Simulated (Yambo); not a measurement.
Yambo run on AlH₃ (space group R-3c, No. 167). The wavefunctions are LDA (pw.x of Quantum ESPRESSO, ONCV potentials, scalar-relativistic) ones on a 4×4×4 mesh (6 occupied bands); a = 4.6597 Å, b = 4.6597 Å, c = 4.6597 Å, α = 56.45°, β = 56.45°, γ = 56.45°.

Yambo input:

```
rim_cut
HF_and_locXC
RandQpts= 1000000
RandGvec= 1 Ry
EXXRLvcs= 74 Ry
VXCRLvcs= 296 Ry
% QPkrange
 1 | 1 | 6 | 7 |
 4 | 4 | 6 | 7 |
%
```

k points by index: 1 = Γ, 4 = (0, 0.25, 0.25).

Resulting energies as the program prints them:

```
#    K-point    Band    Eo [eV]    Ehf [eV]    Vxc [eV]    Vnlxc [eV]
#
    1    6    -0.031226    -3.453704    -11.75885    -15.18133
    1    7    2.161614    6.256832    -9.648932    -5.553714
    4    6    0.000000    -3.277381    -11.53974    -14.81712
    4    7    4.330900    8.651046    -10.15227    -5.832121
```
Exchange alone, without screening.

Geometry of the Materials Project entry, not relaxed at this level.
